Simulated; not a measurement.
A starting guess for W3N:

```yaml
crystal:
  lattice:
    - [5.00439, 0.00000, 0.00000]
    - [0.00000, 5.00439, 0.00000]
    - [0.00000, 0.00000, 5.00439]
  atoms:
    - { symbol: W, position: [0.25000, 0.00000, 0.50000], spin: 2.0 }
    - { symbol: W, position: [0.75000, 0.00000, 0.50000], spin: 2.0 }
    - { symbol: W, position: [0.00000, 0.50000, 0.25000], spin: 2.0 }
    - { symbol: W, position: [0.00000, 0.50000, 0.75000], spin: 2.0 }
    - { symbol: W, position: [0.50000, 0.25000, 0.00000], spin: 2.0 }
    - { symbol: W, position: [0.50000, 0.75000, 0.00000], spin: 2.0 }
    - { symbol: N, position: [0.00000, 0.00000, 0.00000] }
    - { symbol: N, position: [0.50000, 0.50000, 0.50000] }
```

Task: What pressure does PBE (plane waves, PAW) find here?

Result: -20.3 GPa.

Task: Cell and atoms are relaxed under the start's symmetry. What changes?

Result: The volume shrinks by 9.7 % and the energy changes by -105 meV/atom; space group Pm-3n. Structure at the end of this first relaxation, on a coarse k-mesh:
```yaml
crystal:
  lattice:
    - [4.83728, 0.00000, 0.00000]
    - [0.00000, 4.83728, 0.00000]
    - [0.00000, 0.00000, 4.83728]
  atoms:
    - { symbol: W, position: [0.25000, 0.00000, 0.50000] }
    - { symbol: W, position: [0.75000, 0.00000, 0.50000] }
    - { symbol: W, position: [0.00000, 0.50000, 0.25000] }
    - { symbol: W, position: [0.00000, 0.50000, 0.75000] }
    - { symbol: W, position: [0.50000, 0.25000, 0.00000] }
    - { symbol: W, position: [0.50000, 0.75000, 0.00000] }
    - { symbol: N, position: [0.00000, 0.00000, 0.00000] }
    - { symbol: N, position: [0.50000, 0.50000, 0.50000] }
```

The start of the workflow was typed in or built on a structure type; neither database checked (COD, Materials Project) lists it. Its standing as an ambient phase is unchecked. The PBE relaxation kept the symmetry of its start; its stability against distortions is not shown here. The workflow began spin-polarised and lost its moments. Its formation energy is positive at this level, so the cell may be metastable or incomplete. Scalar-relativistic: spin–orbit coupling is off unless named, which matters more the heavier the elements.

Potentials: the earlier of the program's two PAW sets.
